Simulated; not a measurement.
**Is this MgCd3S4 stable against decomposition?**

These are results of DFT PBE, scalar-relativistic, plane waves, PAW, not measurements. Settings: cutoff 420 eV, Γ-centred meshes spaced at most about 0.3 Å⁻¹ (2π included), Gaussian smearing. No spin polarisation.

Formation energies are uncorrected and refer to the elements' standard structures at the same level.

All energies are static (0 K, no zero-point motion). The reference form of S is held partly by dispersion forces, which this level lacks.

The competitors are the elements and 16 reference phases of this chemical system (from databases or known types, among them Cd2S, CdS, CdS2, Mg15Cd, Mg2Cd, Mg3Cd, Mg5Cd, Mg7Cd), relaxed at the same level; other known phases may be missing.

The candidate was reached from: Mg and Cd ordered on rock salt sites.

```cif
data_structure
_symmetry_space_group_name_H-M 'Pm-3m'
_symmetry_Int_Tables_number 221
_cell_length_a 5.4425
_cell_length_b 5.4425
_cell_length_c 5.4425
_cell_angle_alpha 90.000
_cell_angle_beta 90.000
_cell_angle_gamma 90.000
_cell_volume 161.22
loop_
_atom_site_label
_atom_site_type_symbol
_atom_site_symmetry_multiplicity
_atom_site_Wyckoff_symbol
_atom_site_fract_x
_atom_site_fract_y
_atom_site_fract_z
_atom_site_occupancy
Mg1 Mg 1 a 0.00000 0.00000 0.00000 1
Cd1 Cd 3 c 0.50000 0.00000 0.50000 1
S1 S 3 d 0.00000 0.50000 0.00000 1
S2 S 1 b 0.50000 0.50000 0.50000 1
```

Problem. Where does it stand against these competitors?

Solution. Not stable. Its formation energy is -0.735 eV/atom. The lowest competing mixture at this composition is this:

```csv
phase,space group,source,share of atoms,ΔE_f (eV/atom)
CdS,P6_3mc (No. 186),COD,0.7500,-0.660
MgS,Fm-3m (No. 225),textbook type,0.2500,-1.444
```

The mixture lies at -0.856 eV/atom, and the candidate lies 121 meV/atom above it. The candidate matches no cell in the subsets of the Crystallography Open Database and the Materials Project at hand. It is metastable at best. Whether it is a true minimum wasn't tested by phonons.
